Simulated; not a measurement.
Input:

CaO (zinc blende, F-43m), a = 5.243 Å, b = 5.243 Å, c = 5.243 Å, α = 90.00°, β = 90.00°, γ = 90.00°; the cell used has 2 atoms.

This is the PBE-relaxed structure.

All from the unnamed program at the PBE level (PAW), unless another level is named. Estimate the formation energy from the elements (no fitted shifts).

-266 kJ/mol of atoms.

Give the electron effective mass.

0.43 mₑ (isotropic).

What about the weight of the valence-edge state by species (Voronoi cells)?

O 91 %, Ca 9 %.

What about the weight of the conduction-edge state by species (Voronoi cells)?

Ca 53 %, O 47 %.

The start of the workflow was typed in or built on a structure type; neither database checked (COD, Materials Project) lists it. It is not the phase usual at ambient conditions (space group No. 225). The PBE relaxation kept the symmetry of its start; its stability against distortions is not shown here. The references are the lowest solids computed at this level, not always the standard phases (solids in place of the gases).

Potentials: the earlier of the program's two PAW sets.

Edges and masses are those of Kohn–Sham bands, whose gap is no quasiparticle gap.
